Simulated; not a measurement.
Input:

Pb2Au (space group I4/mcm)

```xyz
6
Lattice="-3.6622 3.6622 2.8373 3.6622 -3.6622 2.8373 3.6622 3.6622 -2.8373" Properties=species:S:1:pos:R:3 pbc="T T T"
Pb     1.1687     4.8309     0.0000
Pb     2.4935    -1.1687     2.8373
Pb     1.1687     2.4935     2.8373
Pb     2.4935     1.1687     0.0000
Au     0.0000     0.0000     1.4187
Au     0.0000     0.0000     4.2560
```

This relaxed cell (volume V₀) is scaled evenly in all directions, its shape held. The atoms relax within the cell's symmetry.

Level of theory: PBEsol (plane waves to 420 eV, PAW, scalar-relativistic). k mesh 11×11×11 (Γ-centred), Fermi-Dirac smearing 0.05 eV. The energy includes the smearing's −TS. Compression counts positive. With the shape held, the modulus is that of even scaling; a crystal free to change shape is softer. Pb2Au was relaxed with its symmetry unable to fall. Spin-orbit coupling is left out, though Au and Pb are heavy. The relaxation of Pb2Au began in Ibam and ended in this group. The zero of ΔE is the relaxed starting cell.

The scan covers V/V₀ from 0.940 to 1.060 in 13 points.

What is ΔE at V/V₀ = 0.940?

22 meV/atom.

What is ΔE at V/V₀ = 1.060?

17 meV/atom.

What pressure does the cell carry at V/V₀ = 0.940?

5.0 GPa.

(A scan under strain: stresses follow from slopes of the energy per volume, elastic moduli from its curvatures.)
